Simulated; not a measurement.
# Calculated with an electronic-structure code: KTlO₂, settings compared

The command:

```bash
dft run input.yaml --threads 1 --pin off --max-ram 2560MiB --backend cpu --events-out ev --progress --plain --runs-dir out
```

Input:

```yaml
crystal:
  lattice:
    - [3.889874, 3.925661, 0.0]
    - [3.889874, -3.925661, 0.0]
    - [3.396666, 0.0, -4.869002]
  atoms:
    - { symbol: O, position: [0.538, 0.906, 0.726] }
    - { symbol: O, position: [0.094, 0.462, 0.774] }
    - { symbol: O, position: [0.462, 0.094, 0.274] }
    - { symbol: O, position: [0.906, 0.538, 0.226] }
    - { symbol: Tl, position: [0.1447, 0.8553, 0.75] }
    - { symbol: Tl, position: [0.8553, 0.1447, 0.25] }
    - { symbol: K, position: [0.6166, 0.3834, 0.75] }
    - { symbol: K, position: [0.3834, 0.6166, 0.25] }
  symmetry: { tolerance: 0.0003 }
kpoints:
  mp_grid: { grid: [4, 4, 4], shift: [0, 0, 0] }
magnetization:
  spin_polarized: false
scf:
  occupations: { method: fermi_dirac }
hamiltonian:
  pseudopotentials: { kind: paw }
  xc: pbe
basis:
  ecutwfc: 420
output:
  forces: true
  stress: true
  eigenvalues: true
  write_density: true
  write_potential: true
  elf: true
  volumetric_format: npy
```

Origin of the cell: a known structure type with other elements, at an estimated volume, so it need not be a known compound.

The smearing width isn't typed, so it takes its default of 0.1 eV.

Output of this run (shortened):

```
SCF iter   1: F=—  HF=-28228.945950 eV  Δρ=3.21e-3  dr2=1.14e-2  defer=22
SCF iter   2: F=—  HF=-28228.944817 eV  Δρ=1.30e-3  dr2=1.97e-3  defer=30
SCF iter   3: F=—  HF=-28228.944294 eV  Δρ=3.61e-4  dr2=1.88e-4  defer=30
SCF iter   4: F=—  HF=-28228.944237 eV  Δρ=6.10e-5  dr2=5.12e-6  defer=30
SCF iter   5: F=—  HF=-28228.944235 eV  Δρ=1.74e-5  dr2=4.86e-7  defer=30
SCF iter   6: F=-28228.944235 eV  HF=-28228.944235 eV  Δρ=5.56e-6  dr2=3.36e-8
SCF 1 converged in 6 iterations: F = -28228.944235 eV  dr2 = 3.36e-8
SCF converged after 6 iterations
Free energy (F): -28228.944235 eV
Harris-Foulkes:  -28228.944235 eV  (|F-HF|=1.11e-8)
Internal energy: -28228.840533 eV  (E = F + TS)
E sigma→0 (E₀):  -28228.892384 eV
Entropy (-TS):   -0.103701 eV (-12.963 meV/atom)
Fermi energy:    5.660158 eV
--- Per-component energies (eV) ---
  E_band       = -237.397739
  E_kinetic    = 1879.780568
  E_local      = -4512.367797  (includes V_loc(G=0)·N_el)
  E_nonlocal   = 855.719874
  E_hartree    = 1643.662947
  E_xc         = -1019.838620
  E_vxc        = -982.246200  (∫ρ·V_xc dr)
  E_paw        = -22536.586154  (= ΣΔE_a)
  E_vpaw       = -765.616075  (= ΣTr[D̂ρ^β])
  E_aug_tail   = 0.009437  (compensation charges beyond the density's cutoff)
  E_ewald      = -4539.220788
  E_smearing   = -0.103701  (= −TS)
  Σ components = -28228.944235   (vs F -28228.944235, Δ=0.00e0)
--- Forces (eV/Å), atoms counted from 1 ---
  atom   1  O      1.370208     1.123120     0.114530
  atom   2  O     -1.370208     1.123120    -0.114530
  atom   3  O     -1.370208    -1.123120    -0.114530
  atom   4  O      1.370208    -1.123120     0.114530
  atom   5  Tl     0.000000     0.303081     0.000000
  atom   6  Tl     0.000000    -0.303081     0.000000
  atom   7  K      0.000000    -0.179400     0.000000
  atom   8  K      0.000000     0.179400     0.000000
  max |Σ_I F_I| component: 4.16e-16 eV/Å
--- Stress (GPa, compression-positive) ---
        4.391828       0.000000      -6.100889
        0.000000       0.999646       0.000000
       -6.100889       0.000000       0.132812
  P = ⅓ Tr σ = 1.8414 GPa (18.414 kbar)
```

The same input was run again with these changes:

1. `basis.ecutwfc` 420 → "25.7 Ry"
2. `scf.occupations.method` fermi_dirac → tetrahedron_uncorrected
3. `scf.occupations.width` default → 0.01; `kpoints.mp_grid.grid` [4, 4, 4] → [1, 1, 1]
4. `kpoints.mp_grid.grid` [4, 4, 4] → [6, 6, 6]

```json
{"run": "base", "end": "converged", "SCF iterations": "6", "P (GPa)": "1.84", "max force component (eV/Å)": "1.370", "moment (μB)": "–", "ΔE(σ→0) (meV/atom)": "0"}
{"run": "1", "end": "converged", "SCF iterations": "6", "P (GPa)": "1.88", "max force component (eV/Å)": "1.361", "moment (μB)": "–", "ΔE(σ→0) (meV/atom)": "46.08"}
{"run": "2", "end": "converged", "SCF iterations": "8", "P (GPa)": "1.63", "max force component (eV/Å)": "1.421", "moment (μB)": "–", "ΔE(σ→0) (meV/atom)": "-0.38"}
{"run": "3", "end": "converged", "SCF iterations": "14", "P (GPa)": "3.35", "max force component (eV/Å)": "1.977", "moment (μB)": "–", "ΔE(σ→0) (meV/atom)": "-8.40"}
{"run": "4", "end": "converged", "SCF iterations": "6", "P (GPa)": "1.82", "max force component (eV/Å)": "1.373", "moment (μB)": "–", "ΔE(σ→0) (meV/atom)": "-0.57"}
```

Energies are compared only where functional, datasets, charge and starting cell are the same.

Not properties of the system: run 1 (too coarse or loose: `basis.ecutwfc` = "25.7 Ry"), run 3 (too coarse or loose: `kpoints.mp_grid.grid` = [1, 1, 1]).

Caveats of the base run: no spin, though holes on the anions or broken bonds may carry moments; no spin-orbit coupling, though heavy elements are present; the k mesh is coarse if the cell is a metal.

Run 1: the cutoff lies below the datasets' advice.

Time of the base run: 11 s on 1 thread of Arm Neoverse V2, with other jobs on the host, peak memory 0.49 GiB, from the program's own first density.
